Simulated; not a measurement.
Input and command of a plane-wave DFT calculation:

```yaml
crystal:
  lattice:
    - [3.8288618991, 0.0, 0.0]
    - [-1.9144309496, 3.3158916722, 0.0]
    - [0.0, 0.0, 4.3866208618]
  atoms:
    - { symbol: Be, position: [0.3333333333, 0.6666666667, 0.25] }
    - { symbol: Be, position: [0.6666666667, 0.3333333333, 0.75] }
    - { symbol: Mn, position: [0.3333333333, 0.6666666667, 0.75], spin: 2.86 }
    - { symbol: Mn, position: [0.6666666667, 0.3333333333, 0.25], spin: 2.86 }
basis:
  ecutwfc: 420
kpoints:
  mp_grid: { grid: [12, 12, 10] }
hamiltonian:
  xc: pbe
scf:
  occupations: { method: gaussian, width: 0.1 }
output:
  forces: true
  stress: true
  eigenvalues: true
  populations: true
magnetization:
  spin_polarized: true
relax:
  adjacent_minimum: "off"
  f_tol: 0.01
  max_steps: 80
  cell: { stress_tol: 0.05 }
```

```bash
dft run input.yaml --threads 1 --pin off --max-ram 2560MiB --backend cpu --events-out ev --progress --plain --runs-dir out
```

Processor: Arm Neoverse V1, 1 thread, on a host shared with other jobs.

Task: How long does it run, and how much memory does it take?

Result: About 82 s on 1 thread of Arm Neoverse V1 (shared host), peak memory 0.51 GiB. It solves 24 bands at 114 k points (the mesh reduced by the symmetry that the task leaves, which can be less than the crystal's) with about 1107 plane waves (on the last cell), in 33 SCF iterations over 4 ionic steps.
